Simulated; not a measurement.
Bi$_{2}$Te$_{3}$ (Bi2Te3 type, space group R-3m)

```
CELL_PARAMETERS angstrom
      2.15783     1.24582     9.87406
     -2.15783     1.24582     9.87406
      0.00000    -2.49164     9.87406
ATOMIC_POSITIONS crystal
  Bi 0.40072 0.40072 0.40072
  Bi 0.59928 0.59928 0.59928
  Te 0.00000 0.00000 0.00000
  Te 0.20741 0.20741 0.20741
  Te 0.79259 0.79259 0.79259
```

In each cell atom 1 (Bi, nearest neighbour Te at 3.036 Å; its periodic images, 4.32 Å or more away, move with it) moves by s·(0.000, 0.000, 1.000) (along Cartesian z), the rest being held.

The numbers are results of PBEsol-D3(BJ) (plane waves to 420 eV, PAW, scalar-relativistic), not measurements. k mesh 7×7×7 (Γ-centred), Fermi-Dirac smearing 0.05 eV. E stands for the smeared free energy. Bi2Te3 was relaxed with its symmetry unable to fall. Spin-orbit coupling is left out, though Bi and Te are heavy. The PAW data are the program's earlier set. The zero of ΔE is the undisplaced structure.

```tsv
s (Å)	ΔE (meV/cell)
-0.300	329
-0.240	213
-0.180	withheld
-0.120	54
-0.060	13
0.000	0
0.060	14
0.120	55
0.180	124
0.240	220
0.300	343
```

Fit a polynomial form (powers 2, 3, 4) to the given rows and predict ΔE at s = -0.180.

Least squares on the 10 given rows: ΔE = (3802)·s² + (258.5)·s³ + (-760.9)·s⁴, in meV/cell with s in Å; root-mean-square residual 0.2 meV/cell. At -0.180 the fit gives 121 meV/cell; the calculation gives 120 meV/cell, so the interpolation is off by 1 (+0.8 %). The quadratic term alone would give 123 meV/cell.

(For displaced atoms, the force is minus the slope of the energy, and its curvature is a force constant, which sets phonon frequencies.)
